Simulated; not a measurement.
According to the unnamed program at the PBEsol level (PAW), V₂SiN in the hexagonal phase (P6_3/mmc; V on 4f, Si on 2d, N on 2a) relaxes to a = 2.893 Å, c = 12.008 Å. N has 6 nearest neighbours from 1.99 Å (octahedral). Against the elements it lies at -0.91 eV/atom, with no fitted shifts.

Electronic character: metallic (no gap). The magnetic state found is non-magnetic (starting moments vanished).

An equation-of-state fit gives a bulk modulus of 218 GPa. The relaxed-ion elastic constants in GPa are C11 = 315, C12 = 144, C13 = 181, C33 = 371, C44 = 152. The elastic constants imply a Debye temperature near 659 K. The highest mode at Γ lies at 613 cm⁻¹.

The start of the workflow was typed in or built on a structure type; neither database checked (COD, Materials Project) lists it. Whether it is the stable phase at ambient conditions was not checked. Symmetry was held in the PBEsol relaxation; whether a distortion lowers the energy is not shown. The workflow began spin-polarised and lost its moments. As this level gives no gap, shear constants depend on the k-mesh and smearing (Fermi–Dirac, 0.1 eV here). As this level gives no gap, phonon frequencies hold no LO–TO term and depend on the k-mesh and smearing (Fermi–Dirac, 0.1 eV here). On the denser mesh and wider smearing of the elastic run this cell carries a stress of 0.4 GPa. The references are the lowest solids computed at this level, not always the standard phases (solids in place of the gases).

Potentials: the later of the program's two PAW sets.
